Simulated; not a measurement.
Consider the following.

SrScO2F:
```cif
data_FO2ScSr
_chemical_formula_sum 'Sr1 Sc1 O2 F1'
_space_group_name_H-M_alt 'P4/mmm'
_space_group_IT_number 123
_space_group_name_Hall '-P 4 2'
_cell_length_a 4.09252
_cell_length_b 4.09252
_cell_length_c 4.02626
_cell_angle_alpha 90.000
_cell_angle_beta 90.000
_cell_angle_gamma 90.000
loop_
_atom_site_label
_atom_site_type_symbol
_atom_site_symmetry_multiplicity
_atom_site_Wyckoff_symbol
_atom_site_fract_x
_atom_site_fract_y
_atom_site_fract_z
_atom_site_occupancy
Sr1 Sr 1 d 0.50000 0.50000 0.50000 1
Sc1 Sc 1 a 0.00000 0.00000 0.00000 1
O1 O 2 f 0.00000 0.50000 0.00000 1
F1 F 1 b 0.00000 0.00000 0.50000 1
```

This is the PBEsol-relaxed structure.

**Question.** All from the unnamed program at the PBEsol level (PAW), unless another level is named. Estimate the electronic dielectric constant ε∞ (DFPT).

**Answer.** 4.13 (xx = yy), 3.60 (zz).

**Question.** What about the Born charges (a third of the trace)?

**Answer.** Sr +2.55, Sc +4.11, O -2.58, F -1.50 e.

The start of the workflow was typed in or built on a structure type; neither database checked (COD, Materials Project) lists it. Whether it is the stable phase at ambient conditions was not checked. Symmetry was held in the PBEsol relaxation. At this level the phase is dynamically unstable (imaginary phonons). The run is not spin-polarised. The volume moved by -17 % from the start of the relaxation. Spin–orbit coupling is left out wherever it is not named.

Potentials: the earlier of the program's two PAW sets. The files were generated under PBE; for other functionals the program regenerates the frozen cores, and for LDA and PBEsol the local potential too.
